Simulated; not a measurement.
Starting cell, Sn (beta-Sn type, space group I4_1/amd):

```yaml
crystal:
  lattice:
    - [-2.91656, 2.91656, 1.57902]
    - [2.91656, -2.91656, 1.57902]
    - [2.91656, 2.91656, -1.57902]
  atoms:
    - { symbol: Sn, position: [0.75000, 0.25000, 0.50000] }
    - { symbol: Sn, position: [0.00000, 0.00000, 0.00000] }
```

In this cell atom 1 (Sn, nearest neighbour Sn at 3.022 Å; its periodic images, 3.158 Å or more away, move with it) is moved by s along Cartesian z, unit vector (0.000, 0.000, 1.000); all other atoms and the cell stay fixed.

These are PBEsol (plane waves to 420 eV, PAW, scalar-relativistic) values and carry that method's errors. k mesh 13×13×13 (Γ-centred), Fermi-Dirac smearing 0.05 eV. E stands for the smeared free energy. With partly filled bands, energies and forces of such displacements shift with the k mesh and the smearing. F∥ is the force on the atom along that direction. Sn was relaxed with its symmetry unable to fall. The PAW data are the program's earlier set. ΔE is measured from the undisplaced structure.

```tsv
s (Å)	F∥ (eV/Å)	ΔE (meV/cell)
-0.600	[?]	46.3
-0.480	0.098	36.2
-0.360	[?]	23.3
-0.240	[?]	11.1
-0.120	0.047	2.8
0.000	0.000	0.0
0.120	-0.047	2.8
0.240	[?]	11.1
0.360	[?]	23.3
0.480	-0.098	36.2
0.600	[?]	46.3
```

**Question.** Fill in the missing entries.

**Answer.** 
- -0.600, F∥ (eV/Å): 0.068
- -0.360, F∥ (eV/Å): 0.111
- -0.240, F∥ (eV/Å): 0.088
- 0.240, F∥ (eV/Å): -0.088
- 0.360, F∥ (eV/Å): -0.111
- 0.600, F∥ (eV/Å): -0.068

(For displaced atoms, the force is minus the slope of the energy, and its curvature is a force constant, which sets phonon frequencies.)
